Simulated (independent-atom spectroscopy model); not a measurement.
## MnI₂: electron backscattering and penetration

Material: MnI₂, density 5.016 g/cm³ (from a cell in the Crystallography Open Database). Simulated by single-scattering Monte Carlo in a thick homogeneous target (6000 tracks per energy, so values carry statistical noise): Dirac partial-wave elastic cross sections of free atoms and continuous slowing down by the Joy-Luo formula, without straggling or secondary electrons. Tracks are followed down to 3 % of the beam energy or 100 eV, whichever is larger.

Beam tilt 0° from the normal.

| beam (keV) | backscatter coefficient | mean exit energy / beam energy | depth holding 99 % of tracks (nm) | median deposition depth (nm) | radius holding 90 % of exits (nm) |
| --- | --- | --- | --- | --- | --- |
| 3 | 0.39 | 0.73 | 110 | 31 | 49 |
| 20 | 0.39 | 0.73 | 1900 | 570 | 1000 |
| 25 | 0.40 | 0.73 | 2700 | 790 | 1500 |

Run: 1.8 s of CPU time on 1 thread of Intel(R) Xeon(R) Processor @ 2.60GHz (shared host), peak memory 0.87 GiB.
